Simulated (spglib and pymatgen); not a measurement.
Space group Pm-3m (No. 221); a = b = c = 2.9945 Å, α = β = γ = 90.00°

| atom | site | symmetry | x | y | z |
|---|---|---|---|---|---|
| Al | 1a | m-3m | 0.0000 | 0.0000 | 0.0000 |
| Ir | 1b | m-3m | 0.5000 | 0.5000 | 0.5000 |

Problem. How many optical modes are there at Γ, of which symmetry, and which show in IR and Raman spectra?

Solution. Point group m-3m, 2 atoms in the primitive cell, 6 modes. Γ = 2T1u. Acoustic: T1u. IR active: T1u. Raman active: none. Silent: none. (Labels as in phonopy's character tables, standard setting.)

Structure: Materials Project mp-1885, relaxed with DFT. Worked out with spglib and pymatgen to 0.01 Å.
